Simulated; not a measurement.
**Calculated with an electronic-structure code: FeSnRu$_{2}$S$_{4}$, settings compared**

input.yaml:

```yaml
crystal:
  lattice:
    - [0.0, 5.428013, 0.0]
    - [5.428013, 0.0, 0.0]
    - [2.714007, 2.714007, -5.331085]
  atoms:
    - { symbol: Fe, position: [0.0, 0.0, 0.0] }
    - { symbol: Sn, position: [0.5, 0.5, 0.0] }
    - { symbol: Ru, position: [0.25, 0.75, 0.5] }
    - { symbol: Ru, position: [0.75, 0.25, 0.5] }
    - { symbol: S, position: [0.377, 0.377, 0.736] }
    - { symbol: S, position: [0.623, 0.113, 0.264] }
    - { symbol: S, position: [0.887, 0.887, 0.736] }
    - { symbol: S, position: [0.113, 0.623, 0.264] }
  symmetry: { tolerance: 0.0003 }
kpoints:
  mp_grid: { grid: [4, 4, 4], shift: [0, 0, 0] }
magnetization:
  spin_polarized: false
scf:
  occupations: { method: fermi_dirac }
hamiltonian:
  pseudopotentials: { kind: paw }
  xc: pbe
basis:
  ecutwfc: 420
output:
  forces: true
  stress: true
  eigenvalues: true
  write_density: true
  write_potential: true
  elf: true
  volumetric_format: npy
relax:
  max_steps: 40
  cell: {}
```

The command:

```bash
dft run input.yaml --threads 1 --pin off --max-ram 2560MiB --backend cpu --events-out ev --progress --plain --runs-dir out
```

Origin of the cell: a known structure type with other elements, at an estimated volume, so it need not be a known compound.

The smearing width isn't typed, so it takes its default of 0.1 eV.

Output of this run (shortened):

```
Pseudopotentials: kind: paw
Pseudopotential: Fe, paw, valence charge 16, recommended cutoff 420 eV (normal), Fe.paw
Pseudopotential: Sn, paw, valence charge 14, recommended cutoff 420 eV (normal), Sn.paw
Pseudopotential: Ru, paw, valence charge 16, recommended cutoff 420 eV (normal), Ru.paw
Pseudopotential: S, paw, valence charge 6, recommended cutoff 420 eV (normal), S.paw
Functional definition: PBE
  exchange = pbe_x(kappa = kappa, mu = beta*pi^2/3)
  correlation = pbe_c(beta = beta)
Crystal: 8 atoms, lattice volume = 157.071 Å³
Basis set: ecut = 420 eV, 3025 PW (Γ), exchange–correlation on 80×80×90 points (8 copies of the dense FFT grid, shifted against one another)
Bands: 52, of which v1, the nominal top of the filled ones, is band 43 counted from 1 (42 counted from 0)
Symmetry: 8 space group operations
[… 10 lines left out …]
Initial density: superposition of atomic densities (neutral atoms: chi_scale 0, normalization atom), corrected by the library's trained network
Functional: x = pbe(κ = 0.804, μ = 0.219515), c = pbe(β = 0.066725)
SCF iter   1: F=—  HF=-25869.766318 eV  Δρ=6.56e-3  dr2=4.70e-2
SCF iter   2: F=—  HF=-25869.762372 eV  Δρ=2.44e-3  dr2=9.50e-3
SCF iter   3: F=—  HF=-25869.762307 eV  Δρ=9.60e-4  dr2=2.03e-3
SCF iter   4: F=—  HF=-25869.762316 eV  Δρ=2.09e-4  dr2=1.04e-4
SCF iter   5: F=—  HF=-25869.762325 eV  Δρ=6.25e-5  dr2=1.16e-5
SCF iter   6: F=—  HF=-25869.762437 eV  Δρ=2.65e-5  dr2=1.94e-6
SCF iter   7: F=—  HF=-25869.762437 eV  Δρ=1.07e-5  dr2=2.90e-7
SCF iter   8: F=-25869.762437 eV  HF=-25869.762437 eV  Δρ=4.25e-6  dr2=3.39e-8
relax step   1: F+E_penalty+E_count = -25869.762437 eV  Δ(F+E_penalty+E_count) = +0.000e0 eV  max|allowed force component| = 1.474e0 eV/Å  Δτ_max = 0.0000 Å  P = -1.937 GPa  Ω = 157.071 Å³  ( […]
relax step   2: F+E_penalty+E_count = -25870.627934 eV  Δ(F+E_penalty+E_count) = -8.655e-1 eV  max|allowed force component| = 8.220e-1 eV/Å  Δτ_max = 0.1332 Å  P = -1.554 GPa  Ω = 155.540 Å³ […]
relax step   3: F+E_penalty+E_count = -25870.902381 eV  Δ(F+E_penalty+E_count) = -2.744e-1 eV  max|allowed force component| = 8.500e-1 eV/Å  Δτ_max = 0.1744 Å  P = +3.501 GPa  Ω = 148.882 Å³ […]
relax step   4: F+E_penalty+E_count = -25871.078888 eV  Δ(F+E_penalty+E_count) = -1.765e-1 eV  max|allowed force component| = 1.430e-1 eV/Å  Δτ_max = 0.0572 Å  P = -0.109 GPa  Ω = 154.280 Å³ […]
relax step   5: F+E_penalty+E_count = -25871.166555 eV  Δ(F+E_penalty+E_count) = -8.767e-2 eV  max|allowed force component| = 1.080e-1 eV/Å  Δτ_max = 0.0511 Å  P = -0.508 GPa  Ω = 155.337 Å³ […]
[… 2 lines left out …]
relax step   8: F+E_penalty+E_count = -25871.271637 eV  Δ(F+E_penalty+E_count) = -2.782e-3 eV  max|allowed force component| = 1.476e-2 eV/Å  Δτ_max = 0.0197 Å  P = -0.086 GPa  Ω = 153.292 Å³ […]
relax step   9: F+E_penalty+E_count = -25871.271830 eV  Δ(F+E_penalty+E_count) = -1.927e-4 eV  max|allowed force component| = 2.120e-3 eV/Å  Δτ_max = 0.0037 Å  P = +0.006 GPa  Ω = 153.159 Å³ […]
relax step  10: F+E_penalty+E_count = -25871.273196 eV  Δ(F+E_penalty+E_count) = -1.366e-3 eV  max|allowed force component| = 2.516e-3 eV/Å  Δτ_max = 0.0000 Å  P = +0.027 GPa  Ω = 153.159 Å³  stress off target by 5.14e-2 GPa […]
relax step  11: F+E_penalty+E_count = -25871.273210 eV  Δ(F+E_penalty+E_count) = -1.452e-5 eV  max|allowed force component| = 7.054e-3 eV/Å  Δτ_max = 0.0002 Å  P = -0.032 GPa  Ω = 153.197 Å³ […]
relax step  12: F+E_penalty+E_count = -25871.273236 eV  Δ(F+E_penalty+E_count) = -2.598e-5 eV  max|allowed force component| = 7.061e-3 eV/Å  Δτ_max = 0.0000 Å  P = -0.032 GPa  Ω = 153.197 Å³  stress off target by 4.00e-2 GPa […]
SCF 12 converged in 6 iterations: F = -25871.273236 eV  dr2 = 2.45e-11
basis re-selected at this cell: Δ(F+E_penalty+E_count) = -2.598e-5 eV, ΔP = -0.000 GPa vs the last step (what re-selecting the basis moved, of the pressure what is left beyond the Pulay corre […]
SCF converged after 6 iterations
Free energy (F): -25871.273236 eV
Harris-Foulkes:  -25871.273236 eV  (|F-HF|=7.28e-12)
Internal energy: -25871.057599 eV  (E = F + TS)
E sigma→0 (E₀):  -25871.165418 eV
Entropy (-TS):   -0.215637 eV (-26.955 meV/atom)
Fermi energy:    10.842986 eV
--- Per-component energies (eV) ---
  E_band       = -844.373322
  E_kinetic    = 2005.276866
  E_local      = -8751.213893  (includes V_loc(G=0)·N_el)
  E_nonlocal   = 989.253563
  E_hartree    = 3552.089548
  E_xc         = -1270.346982
  E_vxc        = -1076.307197  (∫ρ·V_xc dr)
  E_paw        = -14824.391154  (= ΣΔE_a)
  E_vpaw       = -1115.562452  (= ΣTr[D̂ρ^β])
  E_aug_tail   = 0.000511  (compensation charges beyond the density's cutoff)
  E_ewald      = -7571.726058
  E_smearing   = -0.215637  (= −TS)
  Σ components = -25871.273236   (vs F -25871.273236, Δ=0.00e0)
--- Forces (eV/Å), atoms counted from 1 ---
  atom   1  Fe    -0.000000    -0.000000     0.000000
  atom   2  Sn    -0.000000     0.000000    -0.000000
  atom   3  Ru    -0.000000     0.000000    -0.000000
  atom   4  Ru    -0.000000     0.000000    -0.000000
  atom   5  S      0.002221     0.002221     0.007061
  atom   6  S      0.002221    -0.002221    -0.007061
  atom   7  S     -0.002221    -0.002221     0.007061
  atom   8  S     -0.002221     0.002221    -0.007061
  max |Σ_I F_I| component: 4.51e-17 eV/Å
--- Stress (GPa, compression-positive) ---
       -0.040035      -0.000000      -0.000000
       -0.000000      -0.040035      -0.000000
       -0.000000      -0.000000      -0.017266
  P = ⅓ Tr σ = -0.0324 GPa (-0.324 kbar)
--- Relaxed structure (10 steps of the walk, 10 accepted, 2 SCFs on fresh bases) ---
  F+E_penalty+E_count = -25871.273236 eV   max|allowed force component| = 7.061e-3 eV/Å   (the final SCF, on the basis selected at the relaxed cell)
  cell:  # Å, volume = 153.1966 Å³
    - [-6.269e-15, 5.698515, 2.672e-7]
    - [5.698515, -6.269e-15, 2.672e-7]
    - [2.849258, 2.849258, -4.717651]
  atoms:
    - { symbol: Fe, position: [1.454e-18, 1.665e-19, -7.524e-19] }
    - { symbol: Sn, position: [0.5, 0.5, -7.524e-19] }
    - { symbol: Ru, position: [0.250000, 0.750000, 0.500000] }
    - { symbol: Ru, position: [0.750000, 0.250000, 0.500000] }
    - { symbol: S, position: [0.346138, 0.346138, 0.709233] }
    - { symbol: S, position: [0.653862, 0.055371, 0.290767] }
    - { symbol: S, position: [0.944629, 0.944629, 0.709233] }
    - { symbol: S, position: [0.055371, 0.653862, 0.290767] }
```

The same input was run again with these changes:

1. `scf.eigensolver.kind` default → davidson; `basis.precision` default → f64; `accuracy` default → high
2. `magnetization` { spin_polarized: false } → { spin_polarized: true } (starts: ferro); typed moments: Fe1 2, Sn2 2, Ru3 2, Ru4 2, S5 1, S6 2, S7 3, S8 2
3. `hamiltonian.xc` pbe → rpbe; `basis.ecutrho_ratio` default → 12; `kpoints.mp_grid.shift` [0, 0, 0] → [0.5, 0.5, 0.5]
4. `accuracy` default → [1, 2]; `scf.max_iter` default → 75

| run | end | SCF iterations | volume (Å³/atom) | max force component (eV/Å) | moment (μB) | ΔE(σ→0) (meV/atom) |
| --- | --- | --- | --- | --- | --- | --- |
| base | converged | 83 | 19.15 | 0.007 | – | 0 |
| 1 | converged | 87 | 19.15 | 0.007 | – | 0.00 |
| 2 | converged | 106 | 19.66 | 0.003 | 2.09 | 1.59 |
| 3 | converged | 122 | 19.61 | 0.003 | – | – |
| 4 | input refused | 0 | – | – | – | – |

Energies are compared only where functional, datasets, charge and starting cell are the same.

Run 2 relaxed to another structure than the base run, so its differences aren't those of the setting alone.

Caveats of the base run: no spin polarisation, so a magnetic state may lie lower; the k mesh is coarse if the cell is a metal; the relaxation held the start's symmetry, so the end may be a saddle point.

Run 2: one start, so the magnetic state may not be the lowest; typed moments were cut to what the open shells hold.
Run 3: forces of this functional can be a tenth off on datasets made under PBE; the k mesh keeps only part of the crystal's symmetry.

The base run ran for 2.3 min on 1 thread of Arm Neoverse V2 (shared host), peak memory 0.45 GiB, from the program's own first density.
